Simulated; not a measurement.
Values for one crystal, relaxed and computed with an electronic-structure code at the PBEsol level (PAW); other levels are named.

- Volume per atom = 19.93 Å³
- Electronic character = metallic (no gap)
- Zone-centre stability = no imaginary mode at Γ
- Gap with spin–orbit coupling = none (metallic)
- Bulk modulus (Birch–Murnaghan fit) = 118 GPa
- Density of states at the Fermi level = 0.72 states/eV per atom (mean over ±0.08 eV)
- Highest zone-centre frequency = 241 cm⁻¹

Question: Pick the material that matches.
A) In2Se3, La2O3 or Ni2Al3 type
B) AlBi2Se3, Cm (Pearson symbol mS12)
C) NbSnSe, P4/nmm (Nb on 2c, Sn on 2a, Se on 2c)
D) MgSn2O, R3m (Mg on 3a, O on 3a, Sn on 3a, Sn on 3a)

Answer: C, NbSnSe, P4/nmm (Nb on 2c, Sn on 2a, Se on 2c)

The start of the workflow was typed in or built on a structure type; neither database checked (COD, Materials Project) lists it. Its standing as an ambient phase is unchecked. The cell was relaxed with PBEsol under the symmetry of its start. The workflow began spin-polarised and lost its moments. The volume moved by -19 % from the start of the relaxation. As this level gives no gap, phonon frequencies hold no LO–TO term and depend on the k-mesh and smearing (Fermi–Dirac, 0.1 eV here). Spin–orbit coupling is left out wherever it is not named.

Potentials: the earlier of the program's two PAW sets. The files were generated under PBE; for other functionals the program regenerates the frozen cores, and for LDA and PBEsol the local potential too.
